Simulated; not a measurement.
SiGe: orthorhombic, a = 3.9655 Å, b = 3.9623 Å, c = 11.2049 Å, α = 90.00°, β = 90.00°, γ = 90.00°.

**Question.** Give the spacings of the planes (312) and (-2 3 -1) and the angle between them.

**Answer.** d(312) = 1.224 Å, d(-2 3 -1) = 1.094 Å, angle between normals 106.0°; both lie in the zone [-7 -1 11].

**Question.** Give the spacings of the planes (2 0 -1) and (-2 -1 3) and the angle between them.

**Answer.** d(2 0 -1) = 1.952 Å, d(-2 -1 3) = 1.602 Å, angle between normals 150.5°; both lie in the zone [-1 -4 -2].

**Question.** Compute d for (-2 0 3) and (0 -1 2) and their interplanar angle.

**Answer.** d(-2 0 3) = 1.751 Å, d(0 -1 2) = 3.235 Å, angle between normals 74.3°; both lie in the zone [342].

Relaxed structure: PBE, not spin-polarised, no dispersion term. The cell is a decorated prototype, which may or may not be a known phase. By spglib and pymatgen, symprec 0.01 Å.
